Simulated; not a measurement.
AlN:
Space group P6₃mc (No. 186); a = b = 3.114 Å, c = 4.983 Å, α = β = 90.00°, γ = 120.00°

```csv
atom,site,symmetry,x,y,z
Al,2b,3m.,0.6667,0.3333,0.4990
N,2b,3m.,0.3333,0.6667,0.3810
```

Relaxed with PBEsol.

Task: Which orbitals make up the states near the band edges in PBEsol (plane waves, PAW)?

Result: Top 1 eV of the valence band: N 2p 91 %, Al 3p 7 %. Bottom 1 eV of the conduction band: Al 3p 38 %, N 2s 29 %, Al 3s 17 %, N 2p 7 %, outside the projected shells 9 %. Projections are on Löwdin-orthogonalised atomic valence shells; empty p or d shells of many metals are not among them.

Task: Tabulate the density of states.

Result: States/eV per cell of 4 atoms, in 0.25 eV bins, energy from the valence-band maximum.

```
E (eV)  total  N 2p  Al 3p  Al 3s
------  -----  ----  -----  -----
-7.85    0.00  0.00   0.00   0.00
-7.60    0.00  0.00   0.00   0.00
-7.35    0.00  0.00   0.00   0.00
-7.10    0.00  0.00   0.00   0.00
-6.85    0.00  0.00   0.00   0.00
-6.60    0.00  0.00   0.00   0.00
-6.35    0.00  0.00   0.00   0.00
-6.10    0.00  0.00   0.00   0.00
-5.85    0.12  0.07   0.03   0.02
-5.60    0.91  0.56   0.19   0.15
-5.35    1.63  1.00   0.32   0.26
-5.10    2.41  1.52   0.44   0.37
-4.85    3.08  1.95   0.57   0.43
-4.60    1.74  1.12   0.26   0.24
-4.35    1.40  0.92   0.18   0.19
-4.10    1.87  1.24   0.27   0.23
-3.85    0.94  0.62   0.15   0.09
-3.60    1.18  0.81   0.20   0.11
-3.35    1.72  1.21   0.30   0.14
-3.10    1.50  1.07   0.25   0.11
-2.85    1.67  1.22   0.27   0.11
-2.60    1.92  1.44   0.32   0.11
-2.35    1.97  1.51   0.31   0.09
-2.10    2.42  1.90   0.38   0.08
-1.85    2.71  2.18   0.40   0.08
-1.60    2.82  2.31   0.39   0.07
-1.35    3.51  2.95   0.42   0.07
-1.10    3.70  3.20   0.38   0.05
-0.85    4.72  4.20   0.41   0.03
-0.60    2.49  2.29   0.14   0.01
-0.35    1.35  1.27   0.04   0.00
-0.10    0.21  0.20   0.00   0.00
0.15     0.00  0.00   0.00   0.00
0.40     0.00  0.00   0.00   0.00
0.65     0.00  0.00   0.00   0.00
0.90     0.00  0.00   0.00   0.00
1.15     0.00  0.00   0.00   0.00
1.40     0.00  0.00   0.00   0.00
1.65     0.00  0.00   0.00   0.00
1.90     0.00  0.00   0.00   0.00
2.15     0.00  0.00   0.00   0.00
2.40     0.00  0.00   0.00   0.00
2.65     0.00  0.00   0.00   0.00
2.90     0.00  0.00   0.00   0.00
3.15     0.00  0.00   0.00   0.00
3.40     0.00  0.00   0.00   0.00
3.65     0.00  0.00   0.00   0.00
3.90     0.00  0.00   0.00   0.00
4.15     0.00  0.00   0.00   0.00
4.40     0.03  0.00   0.00   0.01
4.65     0.05  0.00   0.01   0.02
4.90     0.18  0.01   0.07   0.03
5.15     0.69  0.05   0.36   0.05
5.40     1.23  0.13   0.66   0.07
5.65     1.62  0.19   0.86   0.09
5.90     2.11  0.25   1.08   0.13
6.15     2.20  0.30   1.12   0.12
6.40     1.98  0.30   1.01   0.09
6.65     1.39  0.22   0.70   0.07
6.90     1.32  0.22   0.64   0.09
7.15     1.17  0.21   0.55   0.08
7.40     0.89  0.16   0.41   0.08
7.65     0.75  0.13   0.33   0.09
7.90     0.51  0.10   0.21   0.07
8.15     0.81  0.13   0.25   0.20
8.40     1.49  0.22   0.51   0.32
8.65     2.12  0.31   0.84   0.37
8.90     2.22  0.31   0.90   0.38
```

Space group P6_3mc (wurtzite). The cell was relaxed with PBEsol under the symmetry of its start.

Potentials: the earlier of the program's two PAW sets. The files were generated under PBE; for other functionals the program regenerates the frozen cores, and for LDA and PBEsol the local potential too.
